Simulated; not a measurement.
CaH2Si2:
```
CELL_PARAMETERS angstrom
      3.24471     0.00000     0.00000
     -1.62236     2.81000     0.00000
      0.00000     0.00000    41.00000
ATOMIC_POSITIONS crystal
  H  0.33333 0.66667 0.40798
  Si 0.33333 0.66667 0.44437
  Ca 0.00000 0.00000 0.50000
  Si 0.66667 0.33333 0.55563
  H  0.66667 0.33333 0.59202
```
Free-standing layer in the xy plane with vacuum along z and no interaction between images.

Relaxed with r²SCAN+D4. Special points in fractions of this cell's reciprocal vectors: Γ (0.000, 0.000, 0.000); M (0.500, 0.000, 0.000); K (0.333, 0.333, 0.000).

Question: List the band energies nearest the Fermi level at these points for DFT-r²SCAN+D4 with PAW potentials.

Answer: In eV from the Fermi level; about four levels below and three above (degenerate sets whole), none deeper than 8.9 eV; … stands for higher levels left out; points with the same levels are listed once.

```csv
k,below,above
Γ,-5.54 -4.56 -0.58,3.10 3.10 3.35
M,-3.74 -3.47 -3.28 -2.75,0.56 2.34 3.24
K,-2.19 -2.18 -2.18 -1.61,2.73 2.73 …
```

Space group P-3m1 (H-capped MSi2 (111) trilayer-type). The layer was typed in or built on a layer type; whether it exists free-standing was not checked. The cell was relaxed with r²SCAN+D4 under the symmetry of its start; whether a distortion lowers the energy is not shown.

Potentials: the later of the program's two PAW sets.
